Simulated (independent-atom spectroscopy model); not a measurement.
X-ray reflectivity of Si₃N₄ / GaAs

Model calculation of the specular X-ray reflectivity by Parratt recursion with Névot-Croce roughness and Henke factors; no beam divergence or background; θ is the grazing angle of incidence, not 2θ. Photon energy 8047.8 eV; layers from the top.

```
layer  density (g/cm³)  thickness (nm)  roughness of its top (nm)
Si₃N₄              2.8            10.4                       0.17
 GaAs             5.32       substrate                       0.82
```

(θ (°), log₁₀ R): (0.100, -0.01), (0.150, -0.01), (0.200, -0.02), (0.250, -0.03), (0.300, -0.20), (0.350, -2.03), (0.400, -1.66), (0.450, -1.70), (0.500, -1.89), (0.550, -2.21), (0.600, -2.66), (0.650, -3.29), (0.700, -3.56), (0.750, -3.25), (0.800, -3.09), (0.850, -3.07), (0.900, -3.17), (0.950, -3.37), (1.000, -3.65), (1.050, -3.98), (1.100, -4.13), (1.150, -4.05), (1.200, -3.95), (1.250, -3.92), (1.300, -3.97), (1.350, -4.08), (1.400, -4.25), (1.450, -4.43), (1.500, -4.54), (1.550, -4.56), (1.600, -4.54), (1.650, -4.53), (1.700, -4.56), (1.750, -4.63), (1.800, -4.72), (1.850, -4.82), (1.900, -4.90), (1.950, -4.95), (2.000, -4.97), (2.050, -4.99)

The reflectivity stays below one half from 0.35° on. Away from its ends the grid shows 4 minima deeper than 0.02 in log₁₀ R, and log₁₀ R is -5.0 at 2.05°.
